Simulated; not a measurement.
C2H:
```
C2H
1.0
    2.51757     0.00000     0.00000
   -1.25879     2.18028     0.00000
    0.00000     0.00000    36.00000
C H
4 2
Direct
  0.66667   0.33333   0.46493
  0.00000   0.00000   0.47844
  0.00000   0.00000   0.52156
  0.33333   0.66667   0.53507
  0.66667   0.33333   0.43432
  0.33333   0.66667   0.56568
```
The layer is periodic in x and y and isolated along z.

Relaxed with r²SCAN+D4. Special points in fractions of this cell's reciprocal vectors: Γ (0.000, 0.000, 0.000); M (0.500, 0.000, 0.000); K (0.333, 0.333, 0.000).

Q: List the band energies nearest the valence-band maximum at these points for plane-wave PAW r²SCAN+D4.

A: In eV from the valence-band maximum; about four levels below and three above (degenerate sets whole), none deeper than 8.9 eV; … stands for higher levels left out; points with the same levels are listed once.

```csv
k,below,above
Γ,-1.48 -1.48 0.00 0.00,3.47 3.99 …
M,-6.21 -5.04 -3.27 -3.18,…
K,-8.52 -8.52 -4.93 -4.93 -4.85,…
```

Space group P-3m1 (diamond (111) sheet of 2 bilayers). The layer was typed in or built on a layer type; whether it exists free-standing was not checked. Symmetry was held in the r²SCAN+D4 relaxation; whether a distortion lowers the energy is not shown.

Potentials: the later of the program's two PAW sets.
